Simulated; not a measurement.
# Phonons of PbFCl-type CmIO

Level of theory: DFT, PBEsol, scalar-relativistic, collinear spin; plane waves to 420 eV with PAW datasets, Gaussian smearing of 0.05 eV; PAW files: the program's generated set soft_2.

```yaml
crystal:
  lattice:
    - [3.96521, 0.00000, 0.00000]
    - [0.00000, 3.96521, 0.00000]
    - [0.00000, 0.00000, 9.29935]
  atoms:
    - { symbol: Cm, position: [0.50000, 0.00000, 0.12648] }
    - { symbol: Cm, position: [0.00000, 0.50000, 0.87352] }
    - { symbol: O, position: [0.00000, 0.00000, 0.00000] }
    - { symbol: O, position: [0.50000, 0.50000, 0.00000] }
    - { symbol: I, position: [0.50000, 0.00000, 0.67627] }
    - { symbol: I, position: [0.00000, 0.50000, 0.32373] }
```

The start was a prototype's sites filled with these elements, not a measured cell.

Moments typed, the run going on from the state of an earlier one (μB, in the order of the atoms): 6.87, 6.87, 0.0, 0.0, 0.0, 0.0.

The spin moment ends at 14.00 μB for each cell as shown.

Force constants come from finite displacements in a 2×2×1 supercell (the unit cell's 6×6×4 k-mesh, folded to it); the long-range dipole term is not included. Masses typed (u): Cm 247.0. Points in reciprocal vectors of this cell: Γ = (0.000, 0.000, 0.000), X = (0.000, 0.500, 0.000), M = (0.500, 0.500, 0.000), Z = (0.000, 0.000, 0.500), R = (0.000, 0.500, 0.500), A = (0.500, 0.500, 0.500).

The supercell isn't repeated along every axis, so wave vectors with a part along such an axis can't be had from it and are left out, and thermodynamic sums miss that dispersion.

Is the structure dynamically stable along this path, and where does the spectrum end?

Marginal: the lowest branch dips to 11i cm⁻¹ between M and Γ, which may be noise of the interpolation or a soft shear mode; this supercell can't settle it, and such modes are left out of the sums below. The highest frequency is 533 cm⁻¹, at M. Points that don't fit the supercell are interpolated. The crystal has a gap, so without the dipole term Γ lacks its LO–TO splitting and the top of the spectrum may be off.

Frequencies at the named points (cm⁻¹, imaginary ones negative):
```tsv
point	ω (cm⁻¹)
Γ	0 0 0 56 56 64 64 85 92 92 97 146 320 320 354 456 456 478
X	51 51 65 65 78 78 83 83 94 94 145 145 357 357 399 399 464 464
M	79 79 84 84 87 87 90 90 97 97 152 152 307 307 312 312 533 533
```

What does the harmonic approximation give for the vibrational free energy, entropy and heat capacity?

Zero-point energy 35.3 meV/atom.
```csv
T (K),F_vib (meV/atom),S (J/K per mole of atoms),C_V (J/K per mole of atoms)
100,28.1,15.8,15.5
200,4.9,28.2,20.4
300,-29.1,37.0,22.5
400,-71.0,43.6,23.4
500,-119.0,48.9,23.9
600,-171.9,53.2,24.2
700,-229.1,57.0,24.4
800,-289.9,60.3,24.5
900,-353.9,63.1,24.6
1000,-420.7,65.7,24.6
```

The highest mode, 533 cm⁻¹, is worth 770 K. At 300 K the heat capacity has reached 90 % of the classical limit 3R = 24.9 J/K per mole of atoms.

Semilocal functionals without a U place occupied f levels too high and empty ones too low, so gaps that touch them come out too small. Spin–orbit coupling, which matters for such heavy elements, is left out. The program found that the saved state from which it went on wasn't the lowest. Site moments are of spin, integrated over atomic spheres. The structure is layered, and this functional has no dispersion term, so the layers' spacing is poorly fixed, often too long, and so is what hangs on it. No antiparallel order was tried.

The PBEsol phonon run behind this took 11 min (wall time) on 4 threads (processor not recorded). The program was a development build.
